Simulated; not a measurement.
TiO$_{2}$:
```yaml
crystal:
  lattice:
    - [-1.88488, 1.88488, 4.77591]
    - [1.88488, -1.88488, 4.77591]
    - [1.88488, 1.88488, -4.77591]
  atoms:
    - { symbol: Ti, position: [0.50000, 0.50000, 0.00000] }
    - { symbol: Ti, position: [0.25000, 0.75000, 0.50000] }
    - { symbol: O, position: [0.29247, 0.29247, 0.00000] }
    - { symbol: O, position: [0.04247, 0.54247, 0.50000] }
    - { symbol: O, position: [0.45753, 0.95753, 0.50000] }
    - { symbol: O, position: [0.70753, 0.70753, 0.00000] }
```

x, y and z are the axes in which the lattice vectors are written.

Give the high-frequency dielectric tensor and the Born effective charge tensors of the independent atoms from DFPT, the unnamed program at the PBEsol level (PAW).


ε∞:
```
6.85  0.00  0.00
0.00  6.85  0.00
0.00  0.00  6.28
```
Z* of atom 1 (Ti), rows: field, columns: displacement, in e:
```
6.54  0.00  0.00
0.00  6.54  0.00
0.00  0.00  5.73
```
Z* of atom 3 (O), rows: field, columns: displacement, in e:
```
-5.43   0.00   0.00
 0.00  -1.11   0.00
 0.00   0.00  -2.86
```

Born charges measure polarisation by displacement.

Space group I4_1/amd (anatase). The cell was relaxed with PBEsol under the symmetry of its start. No spin polarisation was allowed.

Potentials: the later of the program's two PAW sets.
